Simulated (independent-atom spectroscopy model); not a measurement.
Simulated ion backscattering from a thin film (Rutherford cross sections with L'Ecuyer screening, mean atomic weights, no energy loss or resonances); ideal resolution, and atoms about as light as the ion give no peak. Conditions: 2.3 MeV ⁴He ions, scattering angle 170°.

Q: Which composition gives this spectrum?

```
energy (keV)  relative intensity
        1301                 8.5
        2089               100.0
```

In this model the signal per atom, relative to the largest, is 0.0424 for the peak at 1301, 1.00 for the peak at 2089.

A. Ho₂Si
B. Ho₅Si₃
C. HoSi
D. HoSi₂

A: D. Assignments: 1301 Si, 2089 Ho. Intensity over signal per atom gives Si 8.5/0.0424 ≈ 200, Ho 100.0/1.00 ≈ 100, in the ratio 2 : 1.
